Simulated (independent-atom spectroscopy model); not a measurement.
Calculated thin-foil intensities (RBEB ionisation, xraylib yields and rates) for an ideal detector. Only a fixed set of main lines is modelled (Kα, Kβ; from Sc Lℓ, Lη, Lα, Lβ1-4,6,15, Lγ1-3; from Gd Mα and Mβ, which are rough), and Siegbahn partners within 80 eV are merged at their weighted mean. Lines under 0.5 % are left out. Conditions: 120 keV beam, spectrum up to 10 keV.

Task: Which composition gives this spectrum?

| energy (keV) | relative intensity |
| --- | --- |
| 1.204 | 1.6 |
| 1.245 | 0.62 |
| 1.379 | 36.8 |
| 1.419 | 15.7 |
| 1.490 | 2.2 |
| 2.307 | 100.0 |
| 2.464 | 6.2 |
| 2.767 | 1.3 |
| 2.905 | 2.7 |
| 3.112 | 0.81 |
| 3.133 | 36.0 |
| 3.286 | 71.5 |
| 3.317 | 13.9 |
| 3.389 | 3.5 |
| 3.487 | 27.9 |
| 3.528 | 3.6 |
| 3.559 | 7.2 |
| 3.608 | 0.53 |
| 3.714 | 7.9 |
| 3.718 | 1.4 |
| 3.922 | 3.1 |
| 3.951 | 0.65 |
| 4.160 | 1.4 |

In this model the signal per atom, relative to the largest, is 1.00 for the peak at 1.379, 0.907 for the peak at 2.307, 0.980 for the peak at 3.133, 0.972 for the peak at 3.286.

A. CdIn₂SeS₃
B. Cd₂In₂Se₃S₅
C. Cd₂In₂Se₃S₆
D. CdIn₂Se₂S₂

Result: A. Assignments: 1.204 Se Lℓ, 1.245 Se Lη, 1.379 Se Lα1,2, 1.419 Se Lβ1, 1.490 Se Lβ3,4, 2.307 S Kα1,2, 2.464 S Kβ1,3, 2.767 Cd Lℓ, 2.905 In Lℓ, 3.112 In Lη, 3.133 Cd Lα1,2, 3.286 In Lα1,2, 3.317 Cd Lβ1, 3.389 Cd Lβ3,4, 3.487 In Lβ1, 3.528 Cd Lβ2,15, 3.559 In Lβ3,4, 3.608 In Lβ6, 3.714 In Lβ2,15, 3.718 Cd Lγ1, 3.922 In Lγ1, 3.951 Cd Lγ2,3, 4.160 In Lγ2,3. Intensity over signal per atom gives Se 36.8/1.00 ≈ 37, S 100.0/0.907 ≈ 110, Cd 36.0/0.980 ≈ 37, In 71.5/0.972 ≈ 74, in the ratio 1 : 3 : 1 : 2.
